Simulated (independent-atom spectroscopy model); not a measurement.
X-ray reflectivity of Ni / CdTe / In₂O₃ / Fe / MgO

Model calculation of the specular X-ray reflectivity by Parratt recursion with Névot-Croce roughness and Henke factors; no beam divergence or background; θ is the grazing angle of incidence, not 2θ. Photon energy 10000 eV; layers from the top.

```
layer  density (g/cm³)  thickness (nm)  roughness of its top (nm)
   Ni             8.16            16.7                        0.7
 CdTe             5.73            18.9                       0.77
In₂O₃             6.85            6.05                       0.52
   Fe             7.25            2.65                       0.88
  MgO             3.58       substrate                       0.84
```

```
θ (°)  log₁₀ R
 0.07    -0.02
 0.09    -0.03
 0.11    -0.03
 0.13    -0.04
 0.15    -0.05
 0.17    -0.06
 0.19    -0.07
 0.21    -0.08
 0.23    -0.10
 0.25    -0.12
 0.27    -0.15
 0.29    -0.19
 0.31    -0.28
 0.33    -0.46
 0.35    -0.62
 0.37    -1.17
 0.39    -1.37
 0.41    -1.26
 0.43    -1.48
 0.45    -1.38
 0.47    -1.44
 0.49    -1.84
 0.51    -2.06
 0.53    -2.15
 0.55    -2.60
 0.57    -2.22
 0.59    -1.98
 0.61    -2.18
 0.63    -2.55
 0.65    -2.33
 0.67    -2.30
 0.69    -2.77
 0.71    -3.76
 0.73    -2.82
 0.75    -2.73
 0.77    -3.08
 0.79    -3.08
 0.81    -2.81
 0.83    -2.86
 0.85    -3.20
```

The reflectivity stays below one half from 0.33° on. Away from its ends the grid shows 6 minima deeper than 0.02 in log₁₀ R, and log₁₀ R is -3.2 at 0.85°.
